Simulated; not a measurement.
## SnS (GeS-type puckered monolayer) under strain

SnS (GeS-type puckered monolayer), relaxed with r2SCAN. The sheet's in-plane cell has a = 4.488 Å, b = 3.949 Å (γ = 90.0°), and its outermost atoms lie 2.93 Å apart along the normal. Sn has 3 S at 2.58–2.66 Å; S has 3 Sn at 2.58–2.66 Å.

The axes x, y and z are those of this cell:
```
CELL_PARAMETERS angstrom
4.48819 0.00000 0.00000
0.00000 3.94865 0.00000
0.00000 0.00000 28.65662
ATOMIC_POSITIONS crystal
Sn 0.10748 0.00000 0.38271
S 0.49252 0.50000 0.36835
Sn 0.60748 0.50000 0.28031
S 0.99252 0.00000 0.29467
```
Two periodic directions, a and b.

Unstrained: The PBE gap is indirect, 1.603 eV (Γ to Γ–Y (0.81 of the way from Γ)), below the direct gap of 1.785 eV at Γ. With r2SCAN the valence top lies at Γ and the conduction bottom at Γ–Y (0.81 of the way from Γ), 1.925 eV higher; the smallest vertical gap, at Γ, is 2.097 eV. The HSE06 gap is indirect, 2.260 eV (Γ to Γ–Y (0.81 of the way from Γ)), below the direct gap of 2.477 eV at Γ. Meshes: PBE 6×6×1, r2SCAN 6×6×1, HSE06 4×4×1. Strains are changes of length per length, and xy shears are angles. After each strain the atoms were relaxed again with r2SCAN in this cell and within any symmetry left, so distortions that break it or need a larger cell weren't tested; points keep the names that they have in the unstrained zone. All values are calculated for a non-magnetic cell, which may be hypothetical.

Changes of the least gap in eV (an overlap counts as a negative gap):
```json
{"strain": "in-plane biaxial -5.0 %", "area change (%)": "-9.8", "space group": "–", "PBE": "-0.400", "r2SCAN": "-0.437", "HSE06": "-0.479", "energy rise, r2SCAN (meV/atom)": "32.1"}
{"strain": "in-plane biaxial -1.0 %", "area change (%)": "-2.0", "space group": "–", "PBE": "-0.072", "r2SCAN": "-0.073", "HSE06": "-0.079", "energy rise, r2SCAN (meV/atom)": "1.3"}
{"strain": "xy shear, engineering strain (angle) +4.0 %", "area change (%)": "0.0", "space group": "–", "PBE": "-0.006", "r2SCAN": "-0.009", "HSE06": "–", "energy rise, r2SCAN (meV/atom)": "3.7"}
{"strain": "uniaxial +1.0 % along y", "area change (%)": "+1.0", "space group": "–", "PBE": "+0.051", "r2SCAN": "+0.053", "HSE06": "+0.057", "energy rise, r2SCAN (meV/atom)": "0.5"}
```

In-plane biaxial -5.0 %. HSE06: the gap goes from 2.260 to 1.781 eV (-0.479 eV); the edges go from Γ → Γ–Y (0.81) to Γ–X (0.73) → Γ–Y (0.81). Stress change with r2SCAN, compression positive: xx +1.61, yy +3.32 N/m.

In-plane biaxial -1.0 %. HSE06: the gap goes from 2.260 to 2.181 eV (-0.079 eV). Stress change with r2SCAN, compression positive: xx +0.31, yy +0.59 N/m. For HSE06, dE_g/d ln A = 3.9 eV over this step.

Xy shear, engineering strain (angle) +4.0 %. r2SCAN: the gap goes from 1.925 to 1.916 eV (-0.009 eV). Stress change with r2SCAN, compression positive: xx +0.06, yy +0.05, xy -0.68 N/m.

Uniaxial +1.0 % along y, other directions held. HSE06: the gap goes from 2.260 to 2.317 eV (+0.057 eV). Stress change with r2SCAN, compression positive: xx -0.16, yy -0.39 N/m.

The runs are scalar-relativistic, without spin-orbit coupling.

Where an edge lies off the special points, it is a point of the mesh or the k point where a search put PBE's edge or least direct gap, reused for the other functionals, whose own edges may lie a little apart.

The meshes of the hybrids are coarse, so their gaps aren't converged to the digits shown.

For some runs the program warns that the potential is rough where the density is thin, which bears on empty states near the vacuum.

Wall times with 4 atoms in the input: PBE single point (5 runs), 8 to 12 s each; r2SCAN single point (5 runs), 21 to 28 s each; HSE06 single point (4 runs), 5.8 to 6.1 min each. They ran on 4 threads of Arm Neoverse V1. Launch command: `dft run input.yaml --threads 4 --pin off --max-ram 5529MiB --backend cpu --events-out ev --progress --plain --runs-dir out`. Each time covers all that its run computed. The hosts were shared with other jobs. The program was a development build.
